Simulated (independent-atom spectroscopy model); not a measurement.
**Angle-resolved photoemission from 1.4 nm Nb₂O₅ on Al₂O₃**

Calculated: angle-resolved photoelectron peak ratio of a uniform film on a substrate, with effective attenuation lengths from TPP-2M inelastic mean free paths (nominal band gaps) corrected for elastic scattering by the single-scattering albedo, Dirac-Hartree-Slater cross sections, magic-angle geometry in the dipole approximation. Angles are from the surface normal. Film Nb₂O₅ (4.43 g/cm³) on Al₂O₃ (3.95 g/cm³), photon energy 1486.7 eV, peaks Nb 3p3/2 (film) and Al 2s (substrate).

Attenuation lengths: 1.93 nm for the film peak in the film, 2.28 nm for the substrate peak in the film and 2.81 nm in the substrate.

The ratio is R = R∞·[1 − exp(−d/(L_f cos θ))]/exp(−d/(L_s cos θ)), with L_f and L_s the first two lengths and R∞ = 2.182 the ratio of the bulk signals, which holds the third.

```
emission angle (°)  film/substrate ratio
                 0                  2.08
                10                  2.12
                20                  2.25
                30                  2.51
                40                  2.98
                45                  3.33
                50                  3.84
                55                  4.57
```
